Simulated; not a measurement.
# How fast does B move in Si?

These are results of DFT PBE, scalar-relativistic, plane waves, PAW, not measurements. Settings: 420 eV cutoff, 2×2×2 k-mesh, shifted by half a step, Gaussian smearing of 0.02 eV, no spin polarisation.

Host crystal, relaxed:

```
Si
1.0
     0.00000    2.73505    2.73505
     2.73505    0.00000    2.73505
     2.73505    2.73505    0.00000
Si
2
Direct
  0.25000 0.25000 0.25000
  0.00000 0.00000 0.00000
```

In a supercell of 32 host sites with charge +1, interstitial B hops to an equivalent place, moving 1.76 Å. Climbing-image nudged elastic band at fixed cell; the order of the saddle wasn't checked, and the small cell leaves errors of about a tenth of an eV. 

| image | path (Å) | E − E(0) (eV) |
| --- | --- | --- |
| 0 | 0.00 | 0.000 |
| 1 | 0.30 | 0.037 |
| 2 | 0.61 | 0.212 |
| 3 | 0.91 | 0.337 |
| 4 | 1.21 | 0.212 |
| 5 | 1.52 | 0.037 |
| 6 | 1.82 | 0.000 |

**Question.** What are the barriers forward and back, and what attempt frequency does the shape suggest?

**Answer.** Forward 0.34 eV, back 0.34 eV, the ends being level. For a sinusoidal profile E_b sin²(πx/l), with the B atom alone moving, ν = (1/l)√(E_b/2m) = 7.0×10¹² s⁻¹, within an order of magnitude of the customary 10¹³ s⁻¹; a true prefactor needs the vibrations at the minimum and at the saddle.

**Question.** With ν = 10¹³ s⁻¹, give the forward jump rate along this one path, the wait 1/k for that jump, the diffusivity D ≈ l²k and the distance √(Dt) covered in an hour at 300, 600 and 1000 K, taking the host as solid throughout.

**Answer.** k = ν exp(−E_b/k_BT):
```json
{"T (K)": "300", "k (1/s)": "2.2×10⁷", "wait (s)": "4.6×10⁻⁸", "D (cm²/s)": "6.7×10⁻⁹", "√(Dt) in 1 h (nm)": "4.9×10⁴"}
{"T (K)": "600", "k (1/s)": "1.5×10¹⁰", "wait (s)": "6.8×10⁻¹¹", "D (cm²/s)": "4.6×10⁻⁶", "√(Dt) in 1 h (nm)": "1.3×10⁶"}
{"T (K)": "1000", "k (1/s)": "2.0×10¹¹", "wait (s)": "5.0×10⁻¹²", "D (cm²/s)": "6.2×10⁻⁵", "√(Dt) in 1 h (nm)": "4.7×10⁶"}
```

D = l²k holds for six equivalent jumps in three dimensions (z l²k/6) and is a scale otherwise. Long-range transport needs a connected net of such jumps, and traps slow it. D is that of an interstitial already there. An error of 0.1 eV in the barrier changes k by a factor of 48 at 300 K and 3.2 at 1000 K.

Cost: 1 run of about 9.8 core-minutes, on Arm Neoverse V2 (shared hosts).